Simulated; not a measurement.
Relaxed-ion elastic tensor of BaCuSF in space group P4/nmm (No. 129; Ba on 2c, Cu on 2b, S on 2c, F on 2a) in GPa (Voigt order), PBEsol (plane waves, PAW); density 5.73 g/cm³, 18.24 Å³ per atom.

```
      1     2     3     4     5     6
-  ----  ----  ----  ----  ----  ----
1   121  36.2  53.8   0.0   0.0   0.0
2  36.2   121  53.8   0.0   0.0   0.0
3  53.8  53.8   100   0.0   0.0   0.0
4   0.0   0.0   0.0  39.6   0.0   0.0
5   0.0   0.0   0.0   0.0  39.6   0.0
6   0.0   0.0   0.0   0.0   0.0  22.6
```

Is the crystal mechanically stable?

Yes: the smallest eigenvalue of C is 22.6 GPa.

Work out the Voigt, Reuss and Hill averages.

K_V = 70.1, K_R = 70.1, K_H = 70.1; G_V = 33.6, G_R = 31.2, G_H = 32.4 GPa.

Give Young's modulus, Poisson's ratio, Pugh's ratio and the universal anisotropy index.

E = 9KG/(3K + G) = 84.2 GPa; ν = 0.30; K/G = 2.16 (ductile by the Pugh limit of 1.75); A_U = 5G_V/G_R + K_V/K_R − 6 = 0.39.

Estimate the sound speeds and the Debye temperature.

v_l = √((K + 4G/3)/ρ) = 4440 m/s, v_t = √(G/ρ) = 2380 m/s, mean 2660 m/s; Θ = (h/k)(3n/4πV)^(1/3) v_m = 300 K.

How much does each axis shrink under pressure?

Linear compressibilities β_i = Σ_j S_ij (j = 1 to 3): x 4.6, y 4.6, z 5.0 per TPa.

The first step of the workflow began from a Materials Project structure, measured or hypothetical; the Crystallography Open Database copy checked does not list it. Whether it is the stable phase at ambient conditions was not checked. Symmetry was held in the PBEsol relaxation; its stability against distortions is not shown here. No spin polarisation was allowed. No Hubbard U is applied. Scalar-relativistic: spin–orbit coupling is off unless named, which matters more the heavier the elements.

Potentials: the earlier of the program's two PAW sets. The files were generated under PBE; for other functionals the program regenerates the frozen cores, and for LDA and PBEsol the local potential too.
